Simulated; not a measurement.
CsSnI3:
```cif
data_Cs4I12Sn4
_chemical_formula_sum 'Cs4 I12 Sn4'
_space_group_name_H-M_alt 'Pnma'
_space_group_IT_number 62
_space_group_name_Hall '-P 2ac 2n'
_cell_length_a 10.12189
_cell_length_b 4.60897
_cell_length_c 17.18386
_cell_angle_alpha 90.000
_cell_angle_beta 90.000
_cell_angle_gamma 90.000
loop_
_atom_site_label
_atom_site_type_symbol
_atom_site_symmetry_multiplicity
_atom_site_Wyckoff_symbol
_atom_site_fract_x
_atom_site_fract_y
_atom_site_fract_z
_atom_site_occupancy
Cs1 Cs 4 c 0.08490 0.25000 0.32926 1
I1 I 4 c 0.46535 0.25000 0.38292 1
I2 I 4 c 0.33992 0.25000 0.00025 1
I3 I 4 c 0.20070 0.25000 0.71251 1
Sn1 Sn 4 c 0.15767 0.75000 0.06069 1
```

Relaxed at zero pressure with plane-wave PAW LDA.

### Question
The volume is lowered by 9 % and shape and atoms relax at that volume. What pressure results, and how do the axes share the change?

### Answer
2.3 GPa; a -3.2 %, b -3.6 %, c -2.4 %; the energy rises by 23 meV/atom.

### Question
The gap sampled on the k-mesh is 1.86 eV before. And after?

### Answer
1.66 eV.

### Question
Give the new structure.

### Answer

Space group Pnma (No. 62); a = 9.7938 Å, b = 4.4412 Å, c = 16.7718 Å, α = β = γ = 90.00°

```csv
atom,site,symmetry,x,y,z
Cs,4c,.m.,0.0829,0.2500,0.3304
I,4c,.m.,0.4564,0.2500,0.3763
I,4c,.m.,0.1585,0.7500,0.4995
I,4c,.m.,0.2026,0.2500,0.7127
Sn,4c,.m.,0.1506,0.7500,0.0601
```

The phase is kept; no other phase was compared at this pressure.

The LDA relaxation kept the symmetry of its start. Spin–orbit coupling is left out wherever it is not named.

Potentials: the later of the program's two PAW sets.
